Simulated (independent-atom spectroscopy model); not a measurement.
Photoelectron survey of FeH₄Cl₂O₂

Material: FeH₄Cl₂O₂, density 2.389 g/cm³ (from a cell in the Crystallography Open Database). Simulated survey. Each area is atoms × Dirac-Hartree-Slater cross section × dipole angular factor (unpolarised light) × TPP-2M mean free path, with flat transmission and tabulated elemental binding energies, so there are no chemical shifts. The TPP-2M gap parameter is set to 0, which shortens the paths if the solid is an insulator. Listed are full shells bound by more than 14 eV, with kinetic energy above 150 eV and area above 1 % of the strongest (a doublet is listed only if both partners pass the cuts on binding and kinetic energy, and then whole if its stronger partner passes 1 %); Auger lines and the 2s levels of N, O and F are left out, and shallow levels are bands in real solids.

Conditions: photon energy 1486.7 eV, 60° between source and analyser.

```tsv
binding energy (eV)	assignment	relative intensity
18.0	Cl 3s	5.9
52.7	Fe 3p	25.2
91.3	Fe 3s	11.5
200.0	Cl 2p3/2	41.4
202.0	Cl 2p1/2	21.2
270.0	Cl 2s	47.2
532.0	O 1s	66.8
706.8	Fe 2p3/2	100.0
719.9	Fe 2p1/2	51.1
844.6	Fe 2s	39.0
```

**Question.** How do the shares of the listed intensity compare with the atomic fractions?

**Answer.** Fe: 55.4 % of the intensity, 11.1 % of the atoms; Cl: 28.3 % of the intensity, 22.2 % of the atoms; O: 16.3 % of the intensity, 22.2 % of the atoms. Subshell cross sections and mean free paths differ from peak to peak. No peak is listed for H (not excited, outside the range or under the cut).
